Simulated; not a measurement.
C in space group Im-3m (No. 229; C on 16f) at seven volumes, r²SCAN in a plane-wave PAW code, atoms relaxed in a fixed cubic cell at each. One row is withheld.

```csv
V (Å³/atom),P (GPa)
6.522,?
6.737,22.34
6.952,10.37
7.167,-0.01
7.382,-9.00
7.597,-16.78
7.812,-23.50
```

Q: Fit the shown pressures and predict the withheld one.

A: P = (3/2)B₀(x^(7/2) − x^(5/2))[1 + (3/4)(B′ − 4)(x − 1)] with x = (V₀/V)^(2/3). Least squares on the six rows gives V₀ = 7.167 Å³/atom, B₀ = 321 GPa, B′ = 3.81. At V = 6.522, x = 1.0649 and P = 36.22 GPa. The run itself gave 36.17 GPa.

The start of the workflow was typed in or built on a structure type; neither database checked (COD, Materials Project) lists it. It is not the phase usual at ambient conditions (space group No. 194, 227). The r²SCAN relaxation kept the symmetry of its start; whether a distortion lowers the energy is not shown.

Potentials: the earlier of the program's two PAW sets.
